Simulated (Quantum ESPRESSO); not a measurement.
pw.x input (Quantum ESPRESSO 7.5; PBE, PseudoDojo stringent norm-conserving files, scalar-relativistic):

```
&CONTROL
  calculation = 'scf'
  pseudo_dir = './pseudo'
  outdir = './out'
  tprnfor = .true.
  tstress = .true.
/
&SYSTEM
  ibrav = 0
  nat = 4
  ntyp = 3
  ecutwfc = 104.0
  ecutrho = 416.0
  occupations = 'smearing'
  smearing = 'fd'
  degauss = 0.002
  nbnd = 42
/
&ELECTRONS
  conv_thr = 4e-10
/
ATOMIC_SPECIES
S 32.0600 S.upf
Zn 65.3800 Zn.upf
Se 78.9710 Se.upf
CELL_PARAMETERS angstrom
  3.885678608000   0.000000000000   0.000000000000
  0.000000000000   3.885678608000   0.000000000000
  0.000000000000   0.000000000000   5.488998930000
ATOMIC_POSITIONS crystal
S   0.500000000000   0.500000000000   0.000000000000
Zn   0.500000000000   0.000000000000   0.763209164400
Zn   0.000000000000   0.500000000000   0.236790835600
Se   0.000000000000   0.000000000000   0.500000000000
K_POINTS automatic
8 8 6 0 0 0
```

End of the output:

```

[...]
     the Fermi energy is     9.7002 ev
!    total energy              =   -1534.92053660 Ry
     estimated scf accuracy    <          9.6E-11 Ry
     smearing contrib. (-TS)   =      -0.00000000 Ry
     internal energy E=F+TS    =   -1534.92053660 Ry
     The total energy is F=E-TS. E is the sum of the following terms:
     one-electron contribution =   -1353.26224297 Ry
     hartree contribution      =     660.33154923 Ry
     xc contribution           =    -153.97250935 Ry
     ewald contribution        =    -688.01733351 Ry
     convergence has been achieved in   9 iterations
     Forces acting on atoms (cartesian axes, Ry/au):
     atom    1 type  1   force =     0.00000000    0.00000000    0.00000000
     atom    2 type  2   force =     0.00000000    0.00000000    0.00075251
     atom    3 type  2   force =     0.00000000    0.00000000   -0.00075251
     atom    4 type  3   force =     0.00000000    0.00000000    0.00000000
     Total force =     0.001064     Total SCF correction =     0.000071
     Computing stress (Cartesian axis) and pressure
          total   stress  (Ry/bohr**3)                   (kbar)     P=       36.66
   0.00024843   0.00000000   0.00000000           36.54        0.00        0.00
   0.00000000   0.00024843   0.00000000            0.00       36.54        0.00
   0.00000000   0.00000000   0.00025085            0.00        0.00       36.90
```
In a gapped system the printed Fermi energy is only some level inside the gap.

Spin-orbit coupling is not included.

Geometry relaxed with PBEsol.
